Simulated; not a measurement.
W2CH2O2:
```
CELL_PARAMETERS angstrom
      2.91580     0.00000     0.00000
     -1.45790     2.52516     0.00000
      0.00000     0.00000    42.00000
ATOMIC_POSITIONS crystal
  H  0.33333 0.66667 0.40924
  O  0.33333 0.66667 0.43273
  W  0.66667 0.33333 0.46803
  C  0.00000 0.00000 0.50000
  W  0.33333 0.66667 0.53197
  O  0.66667 0.33333 0.56727
  H  0.66667 0.33333 0.59076
```
Free-standing layer in the xy plane with vacuum along z and no interaction between images.

Relaxed with PBE. Special points in fractions of this cell's reciprocal vectors: Γ (0.000, 0.000, 0.000); M (0.500, 0.000, 0.000); K (0.333, 0.333, 0.000).

List the band energies nearest the Fermi level at these points for PBE with spin–orbit coupling in a plane-wave PAW code.

In eV from the Fermi level; about four levels below and three above (degenerate sets whole), none deeper than 8.9 eV; points with the same levels are listed once.

```json
[
 {"k": "Γ", "below": "-0.06 -0.06 -0.05 -0.05", "above": "0.16 0.16 0.36 0.36"},
 {"k": "M", "below": "-3.82 -3.82 -1.28 -1.28", "above": "1.71 1.71 2.12 2.12"},
 {"k": "K", "below": "-0.47 -0.47 -0.06 -0.06", "above": "0.23 0.23 1.24 1.24"}
]
```

Space group P-3m1 (M2XT2 MXene (fcc sites)-type). The layer was typed in or built on a layer type; whether it exists free-standing was not checked. The PBE relaxation kept the symmetry of its start; its stability against distortions is not shown here. The run is not spin-polarised. No Hubbard U is applied.

Potentials: the later of the program's two PAW sets.
